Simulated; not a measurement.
LiMgBN2 in space group I-4m2 (No. 119; Li on 2d, Mg on 2c, B on 2b, N on 4e) under volume change, PBE in a plane-wave PAW code, shape and atoms relaxed at each volume.

| V (Å³/atom) | E − E(relaxed) (meV/atom) | P (GPa) | gap on the k-mesh (eV) |
|---|---|---|---|
| 11.735 | 30.0 | 8.95 | 2.90 |
| 12.122 | 12.6 | 5.50 | 2.80 |
| 12.509 | 3.0 | 2.54 | 2.71 |
| 12.896 | 0.0 | 0.00 | 2.62 |
| 13.283 | 2.7 | -2.20 | 2.54 |
| 13.670 | 10.3 | -4.06 | 2.46 |
| 14.057 | 22.1 | -5.67 | 2.38 |

What does a third-order Birch–Murnaghan fit give for V₀, B₀ and B′?

V₀ = 12.90 Å³/atom, B₀ = 78.4 GPa, B′ = 4.1.

How does the gap respond to pressure near equilibrium?

dE_g/d ln V ≈ -2.8 eV, so dE_g/dP = −(dE_g/d ln V)/B₀ ≈ 36 meV/GPa (for the gap sampled on this mesh).

The first step of the workflow began from a Materials Project structure, measured or hypothetical; the Crystallography Open Database copy checked does not list it. With Li and Mg taken as one species the cell has the higher symmetry I4/mmm, so it may be an ordered model of a mixed-site phase. Whether it is the stable phase at ambient conditions was not checked. Symmetry was held in the PBE relaxation; its stability against distortions is not shown here.

Potentials: the later of the program's two PAW sets.
